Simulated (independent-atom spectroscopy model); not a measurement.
Calculated: specular X-ray reflectivity by Parratt recursion with Névot-Croce roughness and Henke factors; no beam divergence or background; θ is the grazing angle of incidence, not 2θ. Photon energy 8047.8 eV (λ = 1.5406 Å).

Task: A film of Nb lies on Si (density 2.33 g/cm³, roughness 0.55 nm). What thickness, density and surface roughness give this curve?

(θ (°), log₁₀ R): (0.070, -0.01), (0.090, -0.01), (0.110, -0.02), (0.130, -0.02), (0.150, -0.02), (0.170, -0.02), (0.190, -0.03), (0.210, -0.03), (0.230, -0.04), (0.250, -0.04), (0.270, -0.05), (0.290, -0.06), (0.310, -0.07), (0.330, -0.08), (0.350, -0.10), (0.370, -0.13), (0.390, -0.21), (0.410, -0.46), (0.430, -0.73), (0.450, -0.82), (0.470, -1.03), (0.490, -1.25), (0.510, -1.09), (0.530, -1.53), (0.550, -1.53), (0.570, -1.34), (0.590, -1.71), (0.610, -1.95), (0.630, -1.58), (0.650, -1.72), (0.670, -2.29), (0.690, -1.99), (0.710, -1.79), (0.730, -2.09), (0.750, -2.58), (0.770, -2.12), (0.790, -2.01), (0.810, -2.37), (0.830, -2.77), (0.850, -2.29), (0.870, -2.21), (0.890, -2.56), (0.910, -2.96), (0.930, -2.49), (0.950, -2.37), (0.970, -2.68), (0.990, -3.15), (1.010, -2.70), (1.030, -2.53), (1.050, -2.77)

Result: The curve was made with thickness 48.8 nm, density 8.56 g/cm³ and roughness 0.18 nm. In a fit the fringe spacing fixes the thickness, the fringe contrast, and the critical angle where the film's is the higher one, the density, and the decay at high angle the roughness. Three successive clear minima on this grid, from 0.83° to 0.99°, give λ/(2Δsin θ) ≈ 55 nm without a refraction correction.
